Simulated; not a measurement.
Level of theory: DFT PBE, scalar-relativistic, plane waves, PAW, and for the lanthanide a 4f-in-core norm-conserving potential. All cells share a 630 eV cutoff and Γ-centred k meshes spaced about 0.3 Å⁻¹ or finer (0.25 for metals, 2π included). No spin polarisation.

A search for Dy₅C relaxed 22 candidates briefly (structure types from databases with the species swapped and random cells on Wyckoff sites, of up to 6 atoms) and refined the best few, then tested the leader with random kicks and phonons.

The zero of energy is the elements' standard structures at the same level; no fitted shifts are applied.

Q: Which structure came out lowest?

A: Space group I4/m (No. 87), tetragonal, a = 8.113 Å, c = 5.008 Å. Dy on a site of symmetry m has 1 C at 2.41 Å and 12 Dy at 3.41–3.79 Å; around Dy on a site of symmetry 4/m lie 2 C at 2.50 Å, 8 Dy at 3.48 Å and 4 Dy at 3.79 Å; around C lie 6 Dy at 2.41–2.50 Å. It came from a random cell (Immm), after a further fall when its atoms were moved at random. Its energy over the elements is −0.08 eV/atom, and it has no gap on the mesh. Its phonons show no imaginary mode on the q points computed. With its atoms moved at random it came back.

```cif
data_structure
_symmetry_space_group_name_H-M 'I4/m'
_symmetry_Int_Tables_number 87
_cell_length_a 8.1127
_cell_length_b 8.1127
_cell_length_c 5.0081
_cell_angle_alpha 90.000
_cell_angle_beta 90.000
_cell_angle_gamma 90.000
_cell_volume 329.61
loop_
_atom_site_label
_atom_site_type_symbol
_atom_site_symmetry_multiplicity
_atom_site_Wyckoff_symbol
_atom_site_fract_x
_atom_site_fract_y
_atom_site_fract_z
_atom_site_occupancy
Dy1 Dy 8 h 0.78527 0.58467 0.50000 1
Dy2 Dy 2 b 0.00000 0.00000 0.50000 1
C1 C 2 a 0.00000 0.00000 0.00000 1
```

It is the lowest that this search found, not a proven ground state; larger cells weren't tried, and a mixture of other phases may lie lower. The reference form of C is held partly by dispersion forces, which this level lacks. The runs of the search kept here took about 230 CPU minutes on Intel(R) Xeon(R) 6975P-C (Granite Rapids), a shared host. Some types were kept out of the candidates beforehand, so the set may lack a known form.

The lanthanide is trivalent by construction, without f bands, f moments or other valences. The reference runs of the other elements, and any phases without the lanthanide, used 420 eV, which shifts energies against them by under 10 meV/atom. The lanthanide's reference is the lowest of its hcp, dhcp and fcc cells.
